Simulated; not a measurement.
Task: Each is relaxed and computed with plane-wave PAW r²SCAN. Which is the only metal?
A. SiC, 4H polytype
B. SiGeC2, P-4m2 (Si on 1a, C on 2g, Ge on 1c)
C. SiCO4, I-4 (Si on 2a, C on 2c, O on 8g)
D. SiMo2C, P6_3/mmc (Si on 2d, Mo on 4f, C on 2a)

Result: D, SiMo2C, P6_3/mmc (Si on 2d, Mo on 4f, C on 2a). SiMo2C: metal; SiCO4: gap 7.90 eV (indirect); SiGeC2: gap 1.80 eV (indirect); SiC: gap 2.60 eV (indirect). Typed or built starts, not in the databases checked: SiMo2C, P6_3/mmc (Si on 2d, Mo on 4f, C on 2a); SiCO4, I-4 (Si on 2a, C on 2c, O on 8g); SiGeC2, P-4m2 (Si on 1a, C on 2g, Ge on 1c). All cells were relaxed under the symmetry of their starts (and spin orders); stability against distortions was not tested throughout. Rows with no word on spin ran without spin polarisation. Spin–orbit coupling is left out wherever it is not named.

Potentials: the earlier of the program's two PAW sets. The files were generated under PBE; for other functionals the program regenerates the frozen cores, and for LDA and PBEsol the local potential too.
